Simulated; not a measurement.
MoP (WC type, space group P-6m2)

```xyz
2
Lattice="3.1909 0.0000 0.0000 -1.5954 2.7634 0.0000 0.0000 0.0000 3.1570" Properties=species:S:1:pos:R:3 pbc="T T T"
Mo     3.1909     0.0000     0.0000
P      1.5954     0.9211     1.5785
```

The atoms are displaced by Q × the pattern below (from a DFPT mode at Γ, largest move 1; Q in Å), at fixed cell. It is one choice among 2 degenerate patterns.

```
atom      x       y      z
----  -----  ------  -----
Mo1   0.000  -0.323  0.000
P2    0.000   1.000  0.000
```

All values below come from LDA (plane waves to 420 eV, PAW, scalar-relativistic). k mesh 17×17×15 (Γ-centred), Fermi-Dirac smearing 0.05 eV. E stands for the smeared free energy. With partly filled bands, energies and forces of such displacements shift with the k mesh and the smearing. MoP is run without spin polarisation. MoP was relaxed with its symmetry unable to fall. The zero of ΔE is the undisplaced structure. The last digit holds for this mesh only.

| Q (Å) | ΔE (meV/cell) |
|---|---|
| -0.180 | 372.7 |
| -0.150 | 264.9 |
| -0.120 | 173.3 |
| -0.090 | 99.5 |
| -0.060 | 45.1 |
| -0.030 | 11.5 |
| 0.000 | 0.0 |
| 0.030 | 11.9 |
| 0.060 | 48.5 |
| 0.090 | 111.1 |
| 0.120 | 200.9 |
| 0.150 | 318.9 |
| 0.180 | withheld |

Q: Fit a polynomial form (powers 2, 3, 4) to the given rows and predict ΔE at Q = 0.180.

A: Least squares on the 12 given rows: ΔE = (13030)·Q² + (8006)·Q³ + (-2524)·Q⁴, in meV/cell with Q in Å; root-mean-square residual 0.06 meV/cell. At 0.180 the fit gives 466.2 meV/cell; the calculation gives 465.8 meV/cell, so the extrapolation is off by 0.4 (+0.1 %). The quadratic term alone would give 422.2 meV/cell.

(A displaced cell: forces are minus the slopes of the energy, force constants its curvatures, and phonons follow from these.)
